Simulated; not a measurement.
Ta$_{2}$N:
```
CELL_PARAMETERS angstrom
      5.31421     0.00000     0.00000
     -2.65711     4.60224     0.00000
      0.00000     0.00000     4.95576
ATOMIC_POSITIONS crystal
  Ta 0.66711 0.66711 0.75283
  Ta 0.33289 0.33289 0.24717
  Ta 0.33289 0.00000 0.75283
  Ta 0.66711 0.00000 0.24717
  Ta 0.00000 0.33289 0.75283
  Ta 0.00000 0.66711 0.24717
  N  0.66667 0.33333 0.50000
  N  0.33333 0.66667 0.50000
  N  0.00000 0.00000 0.00000
```

Relaxed with PBE. Special points in fractions of this cell's reciprocal vectors: Γ (0.000, 0.000, 0.000); M (0.500, 0.000, 0.000); K (0.333, 0.333, 0.000); A (0.000, 0.000, 0.500); L (0.500, 0.000, 0.500); H (0.333, 0.333, 0.500); H2 (0.333, 0.333, -0.500).

Problem. List the band energies nearest the Fermi level at these points for PBE (plane waves, PAW).

Solution. In eV from the Fermi level; about four levels below and three above (degenerate sets whole), none deeper than 8.9 eV; points with the same levels are listed once.

| k | below | above |
|---|---|---|
| Γ | -0.48 -0.48 -0.38 -0.10 -0.10 | 0.70 0.70 1.68 1.68 |
| M | -2.35 -2.10 -1.95 -1.42 | 0.34 0.55 0.92 |
| K | -2.88 -2.88 -1.84 -1.84 -1.59 | 0.71 0.71 1.11 |
| A | -1.74 -1.74 -1.39 -1.39 -0.95 | 0.59 0.59 0.83 |
| L | -1.28 -1.22 -0.75 -0.15 | 0.14 0.14 0.65 |
| H | -1.43 -1.43 -0.51 -0.51 | 0.75 0.85 1.32 1.32 |

Space group P-31m. The workflow started from a Materials Project entry (that database holds measured and hypothetical structures alike); the Crystallography Open Database copy checked does not list it. Its standing as an ambient phase is unchecked. The cell was relaxed with PBE under the symmetry of its start; whether a distortion lowers the energy is not shown. No spin polarisation was allowed. With an odd number of electrons in the cell and no spin polarisation, the count alone makes it a metal. Spin–orbit coupling is left out wherever it is not named.

Potentials: the earlier of the program's two PAW sets.
